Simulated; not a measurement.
Input and command of a calculation (plane waves; scalar-relativistic PAW potentials unless the input names others):

```yaml
crystal:
  lattice:
    - [0.0, 3.2664828548, 3.2664828548]
    - [3.2664828548, 0.0, 3.2664828548]
    - [3.2664828548, 3.2664828548, 0.0]
  atoms:
    - { symbol: Sc, position: [0.0, 0.0, 0.0] }
    - { symbol: Zn, position: [0.25, 0.25, 0.25] }
    - { symbol: Zn, position: [0.75, 0.75, 0.75] }
    - { symbol: Zn, position: [0.5, 0.5, 0.5] }
basis:
  ecutwfc: 420
kpoints:
  mp_grid: { grid: [12, 12, 12] }
hamiltonian:
  xc: pbe
  pseudopotentials: { kind: nc }
scf:
  occupations: { method: gaussian, width: 0.1 }
  max_iter: 100
output:
  forces: true
  eigenvalues: true
  stress: true
magnetization:
  spin_polarized: true
  spin_orbit: true
```

```bash
dft run input.yaml --threads 1 --pin off --max-ram 1331MiB --backend cpu --events-out ev --progress --plain --runs-dir out
```

Task: What is wrong with this input?

Result: The program refuses it, because of spin-orbit coupling on scalar files and without noncollinear: true (magnetization: not typed → {"spin_polarized": true, "spin_orbit": true}; hamiltonian.pseudopotentials: not typed → {"kind": "nc"}). Without those keys it is accepted.

Abridged log:
```
Error: 2 input errors — fix all and re-run
  1. inconsistent input (magnetization.spin_orbit, magnetization.noncollinear): true requires noncollinear: true — spin–orbit coupling acts on 2-spinor wavefunctions; set both flags
  2. inconsistent input (magnetization.spin_orbit, hamiltonian.pseudopotentials.kind): true requires a fully-relativistic hamiltonian.pseudopotentials.kind (nc_fr or paw_fr), or kind: all_electron without datasets and paw, which then solves Dirac's equation on LAPW. paw_fr resolves this project's PAW files (source: dft) by j as it reads them
```